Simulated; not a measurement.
Computed properties of CuC₆

CuC$_{6}$:
```
CuC6
1.0
    4.30776     0.00000     0.00000
   -2.15388     3.73063     0.00000
    0.00000     0.00000     3.61306
C Cu
6 1
Direct
  0.33606   0.33606   0.00000
  0.33606   0.00000   0.00000
  0.66394   0.00000   0.00000
  0.66394   0.66394   0.00000
  0.00000   0.66394   0.00000
  0.00000   0.33606   0.00000
  0.00000   0.00000   0.50000
```

Space group P6/mmm (No. 191); conventional cell a = b = 4.3078 Å, c = 3.6131 Å, α = β = 90.00°, γ = 120.00°.

Method: plane-wave PAW LDA. The cell and atoms are relaxed at this level. Other levels are named where they apply.

### Cell and energy

```yaml
volume_per_atom: 8.29 Å³
density: 3.88 g/cm³
Formation energy from the elements (no fitted shifts): 0.44 eV/atom
```

### Electronic structure

```yaml
electronic_character: metallic (no gap)
Density of states at the Fermi level: 0.24 states/eV per atom (mean over ±0.08 eV)
```

### Mechanics

```yaml
Elastic constants (relaxed ions, GPa): C11 = 905, C12 = 189, C13 = 73.9, C33 = 103, C44 = -43.3
mechanical_stability: unstable (C has a negative eigenvalue)
```

The start of the workflow was typed in or built on a structure type; neither database checked (COD, Materials Project) lists it. Whether it is the stable phase at ambient conditions was not checked. The cell was relaxed with LDA under the symmetry of its start. No spin polarisation was allowed. The volume moved by -25 % from the start of the relaxation. Its formation energy is positive at this level, so the cell may be metastable or incomplete. The program gave a warning on the electronic state, which may not be the lowest. As this level gives no gap, shear constants depend on the k-mesh and smearing (Fermi–Dirac, 0.1 eV here). On the denser mesh and wider smearing of the elastic run this cell carries a stress of 0.8 GPa. The references are the lowest solids computed at this level, not always the standard phases.

Potentials: the earlier of the program's two PAW sets. The files were generated under PBE; for other functionals the program regenerates the frozen cores, and for LDA and PBEsol the local potential too.
